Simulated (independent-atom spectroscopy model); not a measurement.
Simulated ion backscattering from a thin film (Rutherford cross sections with L'Ecuyer screening, mean atomic weights, no energy loss or resonances); ideal resolution, and atoms about as light as the ion give no peak. Conditions: 2 MeV ⁴He ions, scattering angle 170°.

**Question.** Which composition gives this spectrum?

```tsv
energy (keV)	relative intensity
725	8.5
1504	7.2
1607	54.5
1781	100.0
```

In this model the signal per atom, relative to the largest, is 0.0182 for the peak at 725, 0.215 for the peak at 1504, 0.327 for the peak at 1607, 1.00 for the peak at 1781.

A. Ba₃FeGe₅O₁₄
B. Ba₂FeGe₅O₁₃
C. Ba₂Fe₂Ge₅O₂₈
D. Ba₃Fe₂Ge₄O₁₄

**Answer.** A. Assignments: 725 O, 1504 Fe, 1607 Ge, 1781 Ba. Intensity over signal per atom gives O 8.5/0.0182 ≈ 470, Fe 7.2/0.215 ≈ 33, Ge 54.5/0.327 ≈ 170, Ba 100.0/1.00 ≈ 100, in the ratio 14 : 1 : 5 : 3.
